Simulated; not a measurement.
Input:

Input:
```yaml
crystal:
  lattice:
    - [1.5467185508, 0.8929983716, 4.792767904]
    - [-1.5467185508, 0.8929983716, 4.792767904]
    - [0.0, -1.7859967433, 4.792767904]
  atoms:
    - { symbol: Ti, position: [0.7562908342, 0.7562908342, 0.7562908342] }
    - { symbol: Ti, position: [0.2437091658, 0.2437091658, 0.2437091658] }
    - { symbol: H, position: [0.0, 0.0, 0.0] }
    - { symbol: C, position: [0.5, 0.5, 0.5] }
kpoints:
  mp_grid: { grid: [15, 15, 15] }
  band_path:
    path:
      - [[0.0, 0.0, 0.0], [0.5, 0.5, 0.5], [0.8101893942, 0.1898106058, 0.5]]  # Γ-T-H_2
      - [[0.5, -0.1898106058, 0.1898106058], [0.5, 0.0, 0.0], [0.0, 0.0, 0.0], [0.3449053029, -0.3449053029, 0.0]]  # H_0-L-Γ-S_0
      - [[0.6550946971, 0.0, 0.3449053029], [0.5, 0.0, 0.5], [0.0, 0.0, 0.0]]  # S_2-F-Γ
    npoints: 16
hamiltonian:
  xc: r2scan
  pseudopotentials: { kind: paw }
scf:
  n_extra_bands: 8
  convergence: { dr2_threshold: 0.0000000001 }
  occupations: { method: gaussian, width: 0.05 }
checkpoint: { write: metal.run }
output:
  forces: true
  stress: true
  eigenvalues: true
  cutoff_correction: 700 eV
  dos:
    e_range: [-15.0, 12.0]
    de: 0.05
    nscf_kmesh: { grid: [23, 23, 23] }
    projected: { site_lists: { cell: [C, H, Ti] } }
```

Output (shortened):

```
basis.fft_grid_basis auto: the FFT boxes are laid along the combinations [[1, 0, -1], [0, 1, -1], [0, 0, 1]] of the cell's own vectors, 3.093, 3.093 and 5.115 …
Pseudopotential: Ti, paw, valence charge 12
Pseudopotential: H, paw, valence charge 1
Pseudopotential: C, paw, valence charge 4
Functional definition: r2SCAN
Crystal: 4 atoms, lattice volume = 39.719 Å³
Basis set: ecut = 500 eV, 1037 PW (Γ), FFT grids on a1−a3, a2−a3, a3, exchange–correlation on 96×96×160 points (64 copies of the dense FFT grid, shifted against one another)
Bands: 23, of which v1, the nominal top of the filled ones, is band 15 counted from 1 (14 counted from 0)
Symmetry: 12 space group operations
Space group: R-3m (ITA 166), of the structure as read, at distance tolerance 3.4e-5 Å
k-points: 344 of 3375
SCF iter   1: F=—  HF=-5279.372289 eV  |F-HF|=—  |Δ(HF+E_count)|=         —  Δρ=1.49e-2  dr2=8.23e-2  dr2_τ=1.71e-1  ethr=1.77e-3  ⟨swp⟩=4.6  Hψ=29485  notcnv=0
preconditioner: auto → Kerker (q_TF=auto, 2.589 Å⁻¹)
SCF iter   2: F=—  HF=-5279.451433 eV  |F-HF|=—  |Δ(HF+E_count)|=   7.91e-2  Δρ=5.37e-3  dr2=7.17e-3  dr2_τ=1.11e-3  ethr=2.84e-4  ⟨swp⟩=2.4  Hψ=16017  notcnv=0  defer=785
SCF iter   3: F=—  HF=-5279.452838 eV  |F-HF|=—  |Δ(HF+E_count)|=   1.40e-3  Δρ=2.66e-3  dr2=1.32e-3  dr2_τ=1.27e-4  ethr=2.47e-5  ⟨swp⟩=2.0  Hψ=9451  notcnv=0  defer=785
SCF iter   4: F=—  HF=-5279.453828 eV  |F-HF|=—  |Δ(HF+E_count)|=   9.89e-4  Δρ=6.98e-4  dr2=2.62e-4  dr2_τ=2.17e-5  ethr=4.56e-6  ⟨swp⟩=2.0  Hψ=11388  notcnv=0  defer=785
SCF iter   5: F=—  HF=-5279.453844 eV  |F-HF|=—  |Δ(HF+E_count)|=   1.65e-5  Δρ=2.46e-4  dr2=3.07e-5  dr2_τ=5.55e-7  ethr=9.02e-7  ⟨swp⟩=2.0  Hψ=8775  notcnv=0  defer=785
SCF iter   6: F=—  HF=-5279.453853 eV  |F-HF|=—  |Δ(HF+E_count)|=   9.32e-6  Δρ=6.85e-5  dr2=2.14e-6  dr2_τ=8.11e-8  ethr=1.06e-7  ⟨swp⟩=2.0  Hψ=9347  notcnv=0  defer=785
SCF iter   7: F=—  HF=-5279.453854 eV  |F-HF|=—  |Δ(HF+E_count)|=   5.49e-7  Δρ=1.26e-5  dr2=7.41e-8  dr2_τ=1.10e-9  ethr=7.40e-9  ⟨swp⟩=2.0  Hψ=9238  notcnv=0  defer=785
SCF iter   8: F=—  HF=-5279.453854 eV  |F-HF|=—  |Δ(HF+E_count)|=   3.71e-8  Δρ=2.32e-6  dr2=1.91e-9  dr2_τ=4.83e-11  ethr=2.55e-10  ⟨swp⟩=2.0  Hψ=9351  notcnv=0  defer=785
SCF iter  10: F=-5279.453854 eV  HF=-5279.453854 eV  |F-HF|=2.73e-12  |Δ(HF+E_count)|=  2.27e-11  Δρ=1.25e-7  dr2=7.84e-12  dr2_τ=3.24e-13  ethr=1.00e-12  ⟨swp⟩=8.0  Hψ=27468  notcnv=0
SCF 1 converged in 10 iterations: F = -5279.453854 eV  dr2 = 7.84e-12
NSCF: frozen V_eff on 115 k-points
NSCF: frozen V_eff on 1156 k-points
SCF converged after 10 iterations
Free energy (F): -5279.453854 eV
Harris-Foulkes:  -5279.453854 eV  (|F-HF|=2.73e-12)
Internal energy: -5279.450325 eV  (E = F + TS)
E sigma→0 (E₀):  -5279.452090 eV
Entropy (-TS):   -0.003529 eV (-0.882 meV/atom)
Estimated correction to a cutoff of 700 eV: -0.006948 eV
Fermi energy:    14.047604 eV
--- Per-component energies (eV) ---
  E_band       = -302.387618
  E_kinetic    = 652.480467
  E_local      = -1710.008963  (includes V_loc(G=0)·N_el)
  E_nonlocal   = 40.520440
  E_hartree    = 703.535269
  E_xc         = -245.481797
  E_vxc        = -348.183315  (∫ρ·V_xc dr)
  E_paw        = -2214.217825  (= ΣΔE_a)
  E_vpaw       = -366.685520  (= ΣTr[D̂ρ^β])
  E_aug_tail   = -0.000143  (compensation charges beyond the density's cutoff)
  E_vtau       = 22.418817  (kinetic-family band-sum trace: ∫τ·v_τ [+ j·A + Jᵃ·Aᵃ] dr)
  E_ewald      = -2505.746085
  E_core_change = -0.531688  (= ΣΔE_core)
  E_smearing   = -0.003529  (= −TS)
  E_closure    =  0.000000  (closes the sum)
  Σ components = -5279.453854   (vs F -5279.453854, Δ=0.00e0)
  [band-id]    e_kinetic+e_local+e_nonlocal+2·e_hartree+e_vxc+e_vpaw+e_augmentation_tail+e_vtau = -302.387679   (vs E_band -302.387618, Δ=-6.05e-5)
--- Forces (eV/Å), atoms counted from 1 ---
  atom   1  Ti     0.00000000     0.00000000     0.00088883
  atom   2  Ti     0.00000000     0.00000000    -0.00088883
  atom   3  H      0.00000000     0.00000000     0.00000000
  atom   4  C      0.00000000     0.00000000     0.00000000
  max |Σ_I F_I| component: 3.70e-17 eV/Å
--- Stress (GPa, compression-positive) ---
        0.007987       0.000000       0.000000
        0.000000       0.007987       0.000000
        0.000000       0.000000       0.014740
  P = ⅓ Tr σ = 0.0102 GPa (0.102 kbar)
--- Band table (eV; the first three rows and the last of 344) ---
  k-point 0: bands = ["-45.1837", "-45.0688", "-20.7220", "-20.2249", "-20.2249", "-20.1399", "-20.1399", "-20.1012", "1.4204", "7.4522", "8.5662", "10.9436", "10.9436", "14.3726", "14.3726", "15.0958", "15.9365", "15.9365", "17.1317", "17.1317", "18.2801", "20.2754", "20.2754"]
  k-point 1: bands = ["-45.1805", "-45.0681", "-20.7138", "-20.2410", "-20.2289", "-20.1552", "-20.1428", "-20.1040", "1.4969", "7.3810", "8.6779", "10.9468", "10.9657", "14.2841", "14.4146", "15.1130", "15.7251", "15.9429", "17.0920", "17.1209", "18.3648", "20.2052", "20.3152"]
  k-point 2: bands = ["-45.1715", "-45.0663", "-20.6904", "-20.2857", "-20.2401", "-20.1977", "-20.1511", "-20.1136", "1.7131", "7.2400", "8.9583", "10.9108", "11.0224", "14.0388", "14.5359", "15.0934", "15.3153", "15.9888", "17.0366", "17.0815", "18.5326", "20.0446", "20.4093"]
  k-point 343: bands = ["-45.1548", "-45.0942", "-20.5464", "-20.3039", "-20.2122", "-20.2094", "-20.1654", "-20.1599", "1.9694", "5.6018", "10.9833", "11.0331", "11.1305", "14.1213", "14.4560", "14.7943", "15.5736", "15.5825", "16.2882", "16.3693", …
```

Cost: roughly 2.2 core-minutes on shared cores.

The first step of the workflow began from a Materials Project structure, measured or hypothetical; the Crystallography Open Database copy checked does not list it. Its standing as an ambient phase is unchecked. The r²SCAN relaxation kept the symmetry of its start; whether a distortion lowers the energy is not shown. The run is not spin-polarised.

Potentials: the later of the program's two PAW sets.

The program is a plane-wave DFT code.
